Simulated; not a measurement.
TlBr in space group P-6m2 (No. 187; Tl on 1a, Br on 1f) at seven volumes, PBE in a plane-wave PAW code, shape and atoms relaxed at each. One row is withheld.

```csv
V (Å³/atom),P (GPa)
35.099,?
36.256,1.07
37.413,0.50
38.570,0.00
39.728,-0.42
40.885,-0.78
42.042,-1.08
```

Question: Fit the shown pressures and predict the withheld one.

Answer: P = (3/2)B₀(x^(7/2) − x^(5/2))[1 + (3/4)(B′ − 4)(x − 1)] with x = (V₀/V)^(2/3). Least squares on the six rows gives V₀ = 38.574 Å³/atom, B₀ = 15.1 GPa, B′ = 4.32. At V = 35.099, x = 1.0650 and P = 1.75 GPa. The run itself gave 1.74 GPa.

The cell is a constructed one: a structure type filled with these elements; neither database checked (COD, Materials Project) lists it. COD files the formula under space group No. 221, so this cell is another polymorph or a model. Whether it is the stable phase at ambient conditions was not checked. The cell was relaxed with PBE under the symmetry of its start; its stability against distortions is not shown here. An ionic crystal, computed without a dispersion correction. Scalar-relativistic: spin–orbit coupling is off unless named, which matters more the heavier the elements.

Potentials: the later of the program's two PAW sets.
